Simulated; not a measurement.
CsSnBr3 (cubic perovskite)

```
CsSnBr3
1.0
    5.89642     0.00000     0.00000
    0.00000     5.89642     0.00000
    0.00000     0.00000     5.89642
Cs Sn Br
1 1 3
Direct
  0.00000   0.00000   0.00000
  0.50000   0.50000   0.50000
  0.00000   0.50000   0.50000
  0.50000   0.50000   0.00000
  0.50000   0.00000   0.50000
```

The atoms are displaced by Q × the pattern below (from a DFPT mode at Γ, largest move 1; Q in Å), at fixed cell. It is one choice among 3 degenerate patterns.

```tsv
atom	x	y	z
Cs1	0.000	0.000	0.035
Sn2	0.000	0.000	-0.535
Br3	0.000	0.000	-0.132
Br4	0.000	0.000	1.000
Br5	0.000	0.000	-0.132
```

The numbers are results of PBE (plane waves to 420 eV, PAW, scalar-relativistic), not measurements. k mesh 6×6×6 (Γ-centred), fixed occupations. The cubic perovskite is the high-temperature phase of CsSnBr3; here it was relaxed with its symmetry unable to fall.

| Q (Å) | −dE/dQ from forces (eV/Å) |
|---|---|
| -0.066 | 0.051 |
| -0.055 | 0.035 |
| -0.044 | 0.022 |
| -0.033 | 0.014 |
| -0.022 | 0.008 |
| -0.011 | 0.003 |
| 0.000 | 0.000 |
| 0.011 | -0.003 |
| 0.022 | -0.008 |
| 0.033 | -0.014 |
| 0.044 | -0.022 |
| 0.055 | -0.035 |
| 0.066 | -0.051 |

Q: What harmonic wavenumber does the curvature at Q = 0 give?

A: 26 cm⁻¹. E″ = 0.29 eV/Å², M = Σ mᵢ|uᵢ|² = 116.9 u, ν̃ = 521.5·√(|E″|/M). The curvature is positive, so the mode is real on this 6×6×6 mesh. The DFPT run, on a coarser 4×4×4 mesh, gave the same mode as imaginary: the curvature of this soft mode depends strongly on the k mesh, and 26 cm⁻¹ isn't shown to be converged.

(A displaced cell: forces are minus the slopes of the energy, force constants its curvatures, and phonons follow from these.)
